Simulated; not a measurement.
Consider the following.

Si2Ni:
```cif
data_Ni4Si8
_chemical_formula_sum 'Si8 Ni4'
_space_group_name_H-M_alt 'Fm-3m'
_space_group_IT_number 225
_space_group_name_Hall '-F 4 2 3'
_cell_length_a 5.38827
_cell_length_b 5.38827
_cell_length_c 5.38827
_cell_angle_alpha 90.000
_cell_angle_beta 90.000
_cell_angle_gamma 90.000
loop_
_atom_site_label
_atom_site_type_symbol
_atom_site_symmetry_multiplicity
_atom_site_Wyckoff_symbol
_atom_site_fract_x
_atom_site_fract_y
_atom_site_fract_z
_atom_site_occupancy
Si1 Si 8 c 0.25000 0.25000 0.25000 1
Ni1 Ni 4 a 0.00000 0.00000 0.00000 1
```
(The calculation used a cell of 3 atoms; values per cell refer to that cell.)

This is the PBEsol-relaxed structure.

Problem. All from DFT-PBEsol with PAW potentials, unless another level is named. Give the electronic character.

Solution. metallic (no gap).

Problem. And the density of states at the Fermi level?

Solution. 0.29 states/eV per atom (mean over ±0.08 eV).

Problem. Give the formation energy from the elements (no fitted shifts).

Solution. -0.45 eV/atom.

Symmetry was held in the PBEsol relaxation; of distortions, only those at the zone centre were tested. No spin polarisation was allowed. The references are the lowest solids computed at this level, not always the standard phases.

Potentials: the earlier of the program's two PAW sets. The files were generated under PBE; for other functionals the program regenerates the frozen cores, and for LDA and PBEsol the local potential too.
